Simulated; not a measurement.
PbS (Cmcm), relaxed with PBE (plane waves, PAW): a = 4.1936 Å, b = 12.2302 Å, c = 4.2956 Å, α = β = γ = 90.00°.

```
Quantity                         Result
-------------------------------  ------
gap (eV)                           1.15
ΔH_f (eV/atom)                    -0.51
electron conductivity mass (mₑ)    0.28
```

Q: The same phase is relaxed and computed with PBE+D3(BJ) in the same code. What are the cell and these values now?

A: a = 4.112 Å, b = 11.626 Å, c = 4.268 Å, α = β = γ = 90.00°.

- gap (eV) = 1.05
- ΔH_f (eV/atom) = -0.56
- electron conductivity mass (mₑ) = 0.16

Not the usual ambient phase: PbS, Cmcm (Pb on 4c, S on 4c). Weakly bound layers, chains or molecules computed without a dispersion correction, so cells and soft constants are ill determined: PbS, Cmcm (Pb on 4c, S on 4c) with PBE. All cells were relaxed under the symmetry of their starts (and spin orders); stability against distortions was not tested throughout. Spin–orbit coupling is left out wherever it is not named.

Potentials: the later of the program's two PAW sets.

The program is a plane-wave DFT code.

Formation energies count from the lowest solids of the elements computed at the same level, not from gases.
